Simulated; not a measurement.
VO₂:
```xyz
12
Lattice="5.9306 1.8494 0.0000 -5.9306 1.8494 0.0000 -1.8431 0.0000 6.0444" Properties=species:S:1:pos:R:3 pbc="T T T"
V      1.8376     1.8494     1.7187
V     -3.6807     1.8494     4.3257
V     -0.1070     1.8494     4.2528
V     -1.7361     1.8494     1.7917
O      1.6463     1.8494     0.0352
O     -3.4894     1.8494     6.0092
O      1.9467     1.8494     3.9590
O     -3.7898     1.8494     2.0854
O      0.0248     1.8494     2.2056
O     -1.8679     1.8494     3.8388
O      3.7996     1.8494     1.8092
O     -5.6427     1.8494     4.2353
```
The run is spin-polarised; directions of the spins, atom by atom: ↑ ↑ ↑ ↑ 0 0 0 0 0 0 0 0.

Relaxed with PBEsol. Special points in fractions of this cell's reciprocal vectors: Γ (0.000, 0.000, 0.000); C (0.277, 0.277, 0.000); C2 (-0.277, 0.723, 0.000); Y2 (-0.500, 0.500, 0.000); M2 (-0.500, 0.500, 0.500); D (-0.262, 0.738, 0.500); D2 (0.262, 0.262, 0.500); A (0.000, 0.000, 0.500); L2 (0.000, 0.500, 0.500); V2 (0.000, 0.500, 0.000).

Problem. List the band energies nearest the Fermi level at these points for the unnamed program at the PBEsol level (PAW).

Solution. In eV from the Fermi level; about four levels below and three above (degenerate sets whole), none deeper than 8.9 eV; points with the same levels are listed once.

| k | below | above |
|---|---|---|
| Γ ↑ | -0.57 -0.25 -0.19 -0.10 | 0.10 0.99 1.08 |
| C ↑ | -2.90 -2.66 -0.72 -0.24 | 0.17 0.41 0.61 |
| Y2 ↑ | -0.75 -0.75 -0.17 -0.17 -0.15 | 0.04 0.89 1.10 |
| M2 ↑ | -0.44 -0.24 -0.21 -0.15 | 0.76 1.09 1.16 |
| D ↑ | -2.54 -0.48 -0.39 -0.07 | 0.39 0.47 0.49 |
| A ↑ | -0.54 -0.41 -0.20 -0.11 | 0.00 0.98 0.98 |
| L2 ↑ | -2.51 -0.45 -0.36 -0.01 | 0.20 0.48 0.53 |
| V2 ↑ | -2.80 -2.67 -0.42 -0.36 | 0.16 0.21 0.58 |
| Γ ↓ | -3.45 -3.26 -2.85 -2.80 | 0.26 0.57 0.85 |
| C ↓ | -3.25 -2.97 -2.88 -2.71 | 0.42 0.85 1.27 |
| Y2 ↓ | -3.51 -3.21 -2.92 -2.70 | 0.46 0.47 0.86 |
| M2 ↓ | -3.49 -2.99 -2.82 -2.67 | 0.49 0.71 0.80 |
| D ↓ | -3.31 -3.06 -2.68 -2.57 | 0.74 0.75 1.00 |
| A ↓ | -3.27 -3.22 -3.18 -2.91 | 0.37 0.61 0.66 |
| L2 ↓ | -3.25 -3.15 -2.65 -2.55 | 0.75 0.80 1.04 |
| V2 ↓ | -3.44 -3.02 -2.83 -2.69 | 0.65 0.74 1.25 |

Space group C2/m. The workflow started from a Materials Project entry (that database holds measured and hypothetical structures alike); the Crystallography Open Database files this formula in space group No. 12, but the cells were not matched. Whether it is the stable phase at ambient conditions was not checked. The PBEsol relaxation kept the symmetry of its start; its stability against distortions is not shown here. The final state is ferromagnetic, chosen from 2 collinear starts compared on coarse meshes (ties went to the first, and starts can fall back to one state), not a proven ground state. No Hubbard U is applied. The compound may be a true metal, but semilocal functionals without U, or a wrong spin order, can also close a gap.

Potentials: the earlier of the program's two PAW sets. The files were generated under PBE; for other functionals the program regenerates the frozen cores, and for LDA and PBEsol the local potential too.
